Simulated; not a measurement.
VO₂ (rutile), relaxed with PBEsol (plane waves, PAW): a = 4.5357 Å, b = 4.5357 Å, c = 2.8030 Å, α = 90.00°, β = 90.00°, γ = 90.00°.

```
Property                                                                        Value
---------------------------  --------------------------------------------------------
ΔH_f (eV/atom)                                                                  -2.39
B₀ by P(V) fit (GPa)                                                              243
spin order and moments (μB)  ferromagnetic; net 0.33 per atom; largest site about 1.1
```

Q: The same phase is relaxed and computed with PBE in the same code. What are the cell and these values now?

A: a = b = 4.5841 Å, c = 2.8381 Å, α = β = γ = 90.00°.

* **ΔH_f (eV/atom)**: -2.33
* **B₀ by P(V) fit (GPa)**: 220
* **spin order and moments (μB)**: ferromagnetic; net 0.33 per atom; largest site about 1.1

Spin orders computed, not proven ground states: VO2, rutile with PBEsol ferromagnetic; VO2, rutile with PBE ferromagnetic. Not the usual ambient phase: VO2, rutile. All cells were relaxed under the symmetry of their starts (and spin orders); stability against distortions was not tested throughout. No Hubbard U is applied.

Potentials: the later of the program's two PAW sets.

The program is a plane-wave DFT code.

Formation energies count from the lowest solids of the elements computed at the same level, not from gases.
